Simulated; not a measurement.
LaPd$_{3}$:
```
CELL_PARAMETERS angstrom
      4.23053     0.00000     0.00000
      0.00000     4.23053     0.00000
      0.00000     0.00000     4.23053
ATOMIC_POSITIONS crystal
  La 0.00000 0.00000 0.00000
  Pd 0.50000 0.00000 0.50000
  Pd 0.00000 0.50000 0.50000
  Pd 0.50000 0.50000 0.00000
```

Relaxed with PBE. Special points in fractions of this cell's reciprocal vectors: Γ (0.000, 0.000, 0.000); X (0.000, 0.500, 0.000); M (0.500, 0.500, 0.000); R (0.500, 0.500, 0.500).

Task: List the band energies nearest the Fermi level at these points for the unnamed program at the PBE level (PAW).

Result: In eV from the Fermi level; about four levels below and three above (degenerate sets whole), none deeper than 8.9 eV; points with the same levels are listed once.

```csv
k,below,above
Γ,-0.90 -0.47 -0.47 -0.47,2.50 2.50 2.50
X,-1.51 -1.33 -1.21 -0.47,1.92 1.92 2.46
M,-1.86 -1.86 -1.54 -0.69,1.88 1.88 2.82 2.82
R,-2.20 -2.20 -0.76 -0.76 -0.76,0.28 2.09 2.09 2.09
```

Space group Pm-3m (Cu3Au type). The workflow started from a Materials Project entry (that database holds measured and hypothetical structures alike); the Crystallography Open Database files this formula in space group No. 221, but the cells were not matched. Its standing as an ambient phase is unchecked. The PBE relaxation kept the symmetry of its start; of distortions, only those at the zone centre were tested. The run is not spin-polarised. Spin–orbit coupling is left out wherever it is not named.

Potentials: the later of the program's two PAW sets.
